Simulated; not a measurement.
SiRu$_{2}$ (P4/nmm), relaxed with PBEsol (plane waves, PAW): a = b = 3.7121 Å, c = 5.9140 Å, α = β = γ = 90.00°.

```
Property              Value
--------------------  -----
ΔH_f (eV/atom)        -0.25
B₀ by P(V) fit (GPa)    256
```

The same phase is relaxed and computed with r²SCAN in the same code. What are the cell and these values now?

a = b = 3.738 Å, c = 5.908 Å, α = β = γ = 90.00°.

ΔH_f (eV/atom): -0.24
B₀ by P(V) fit (GPa): 249

Constructed cells (a structure type filled with these elements, in neither database checked): SiRu2, P4/nmm (Ru on 2a, Ru on 2c, Si on 2c). All cells were relaxed under the symmetry of their starts (and spin orders); stability against distortions was not tested throughout. Named crystals with no word on spin ran without spin polarisation. Scalar-relativistic: spin–orbit coupling is off unless named, which matters more the heavier the elements.

Potentials: the earlier of the program's two PAW sets. The files were generated under PBE; for other functionals the program regenerates the frozen cores, and for LDA and PBEsol the local potential too.

The program is a plane-wave DFT code.

Formation energies count from the lowest solids of the elements computed at the same level, not from gases.
